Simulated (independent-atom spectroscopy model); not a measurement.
**Ba₂Cd₂As₃: microprobe k-ratios**

Material: Ba₂Cd₂As₃, density 6.028 g/cm³ (from a cell in the Crystallography Open Database). Simulated microprobe data: single-scattering Monte Carlo (8000 tracks, Dirac elastic cross sections, Joy-Luo stopping), k-ratios against notional pure-element standards, absorption on the way out, no fluorescence or Coster-Kronig feeding. H to Be give no line.

Beam 10 keV at normal incidence, take-off angle 40°.

| line | mass share (%) | k-ratio | k / mass fraction | escaping fraction | mean depth (nm) |
| --- | --- | --- | --- | --- | --- |
| Ba Lα | 37.9 | 0.344 | 0.91 | 0.95 | 110 |
| Cd Lα | 31.0 | 0.300 | 0.97 | 0.92 | 130 |
| As Lα | 31.0 | 0.235 | 0.76 | 0.60 | 150 |

Run: 0.63 s of CPU time on 1 thread of Intel(R) Xeon(R) Processor @ 2.60GHz (shared host), peak memory 0.87 GiB. The time includes the standards where they had not yet been cached.
